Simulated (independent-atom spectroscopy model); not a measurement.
Simulated characterisation of GePt

Density 13.767 g/cm³ (from a cell in the Crystallography Open Database); formula mass 268 g/mol; mass fractions Ge 27.1 %, Pt 72.9 %.

**Electron mean free paths.** Calculated: TPP-2M for λ, Dirac partial waves of free atoms for elastic scattering, and the effective attenuation length L = λ(1 − 0.738 ω), ω being the single-scattering albedo. The TPP-2M gap parameter is set to 0, which shortens the paths if the solid is an insulator. Both formulas are extrapolated above 2 keV.

TPP-2M valence count per formula unit: 14; free-electron plasmon energy 24.4 eV.

```csv
energy (eV),inelastic λ (nm),elastic (nm),transport (nm),albedo,attenuation length (nm)
100,0.451,0.232,0.924,0.328,0.342
160,0.506,0.279,1.18,0.301,0.393
200,0.554,0.304,1.30,0.299,0.432
269,0.643,0.360,1.41,0.313,0.495
1000,1.52,0.743,3.08,0.330,1.15
1200,1.74,0.814,3.71,0.319,1.33
1400,1.95,0.879,4.34,0.310,1.50
3000,3.53,1.31,10.7,0.249,2.88
```

**Photoelectron survey.** Simulated without chemical shifts from Dirac-Slater cross sections, dipole angular factors and TPP-2M paths; analyser transmission is flat. The TPP-2M gap parameter is set to 0, which shortens the paths if the solid is an insulator. Listed are full shells bound by more than 14 eV, with kinetic energy above 150 eV and area above 1 % of the strongest (a doublet is listed only if both partners pass the cuts on binding and kinetic energy, and then whole if its stronger partner passes 1 %); Auger lines and the 2s levels of N, O and F are left out, and shallow levels are bands in real solids.

Conditions: photon energy 1486.7 eV, 60° between source and analyser.

```
binding energy (eV)  assignment  relative intensity
               29.2    Ge 3d5/2                 8.6
               29.8    Ge 3d3/2                 5.9
               51.7    Pt 5p3/2                10.8
               65.3    Pt 5p1/2                 4.6
               71.2    Pt 4f7/2                86.0
               74.5    Pt 4f5/2                67.6
              101.7       Pt 5s                 4.8
              120.8    Ge 3p3/2                24.1
              124.9    Ge 3p1/2                12.5
              180.1       Ge 3s                12.3
              314.6    Pt 4d5/2               100.0
              331.6    Pt 4d3/2                67.6
              519.4    Pt 4p3/2                45.1
              609.1    Pt 4p1/2                15.6
              725.4       Pt 4s                13.0
             1217.0    Ge 2p3/2                79.8
             1248.1    Ge 2p1/2                38.5
```

**X-ray fluorescence.** Calculated with the Sherman equation for a thick sample under monochromatic light: primary fluorescence only, ideal detector. Only a fixed set of main lines is modelled (Kα, Kβ; from Sc Lℓ, Lη, Lα, Lβ1-4,6,15, Lγ1-3; from Gd Mα and Mβ, which are rough), and Siegbahn partners within 80 eV are merged at their weighted mean. Lines under 1 keV or 0.3 % are left out.

Conditions: 20.216 keV photons, incidence 60°, take-off 40° from the surface.

```
energy (keV)  assignment  relative intensity  depth (μm)
       2.050    Pt Mα1,2                 1.7        0.31
       2.127       Pt Mβ                0.88        0.32
       8.266       Pt Lℓ                 4.3         2.4
       9.362      Pt Lα2                11.2         3.0
       9.443      Pt Lα1               100.0         3.0
       9.876    Ge Kα1,2                93.0         3.2
       9.975       Pt Lη                 1.9         3.3
      10.840      Pt Lβ6                 1.7         3.8
      10.854      Pt Lβ4                 8.5         3.8
      10.980    Ge Kβ1,3                15.8         3.9
      11.071      Pt Lβ1                83.3         3.9
      11.101      Ge Kβ2                0.35         3.9
      11.235      Pt Lβ3                 7.6         2.9
      11.248   Pt Lβ2,15                19.8         2.9
      12.942      Pt Lγ1                10.3         2.5
      13.273      Pt Lγ2                 1.5         2.6
      13.361      Pt Lγ3                 1.6         2.2
```

The depth is the 1/e sampling depth of each line in this geometry.

**X-ray optical constants.** Computed refractive index n = 1 − δ + iβ (Henke tables, independent atoms, no near-edge structure). The attenuation length counts photoabsorption alone, and no critical angle is given where β exceeds 0.3 δ.

```
hν (eV)          δ          β  attenuation length (μm)  critical angle (°)
  91.84  5.458e-02  4.973e-02                   0.0216                   –
    357  6.755e-03  6.449e-03                   0.0429                   –
  392.4  6.156e-03  5.410e-03                   0.0465                   –
   1870  4.715e-04  1.342e-04                    0.393                1.76
 2293.2  3.134e-04  1.791e-04                    0.240                   –
   2890  2.422e-04  9.061e-05                    0.377                   –
 2984.3  2.291e-04  8.099e-05                    0.408                   –
 5414.7  7.730e-05  1.106e-05                     1.65               0.712
   5540  7.384e-05  1.021e-05                     1.74               0.696
 6403.8  5.514e-05  6.084e-06                     2.53               0.602
 8047.8  3.452e-05  2.690e-06                     4.56               0.476
```

The total electron density is 3.41 per Å³.
